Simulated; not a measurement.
SnC (zinc blende, F-43m) under volume change, PBE (plane waves, PAW), scaled uniformly.

```csv
V (Å³/atom),E − E(relaxed) (meV/atom),P (GPa),gap on the k-mesh (eV)
14.976,61.0,14.43,1.14
15.469,25.6,8.78,0.97
15.963,6.0,4.02,0.80
16.457,0.0,0.00,0.62
16.950,5.3,-3.38,0.45
17.444,20.2,-6.22,0.28
17.938,43.2,-8.61,0.11
```

Problem. What does a third-order Birch–Murnaghan fit give for V₀, B₀ and B′?

Solution. V₀ = 16.46 Å³/atom, B₀ = 122 GPa, B′ = 4.7.

Problem. How does the gap respond to pressure near equilibrium?

Solution. dE_g/d ln V ≈ -5.8 eV, so dE_g/dP = −(dE_g/d ln V)/B₀ ≈ 47 meV/GPa (for the gap sampled on this mesh).

The start of the workflow was typed in or built on a structure type; neither database checked (COD, Materials Project) lists it. Its standing as an ambient phase is unchecked. The PBE relaxation kept the symmetry of its start; its stability against distortions is not shown here. Its formation energy is positive at this level, so the cell may be metastable or incomplete. Scalar-relativistic: spin–orbit coupling is off unless named, which matters more the heavier the elements.

Potentials: the later of the program's two PAW sets.
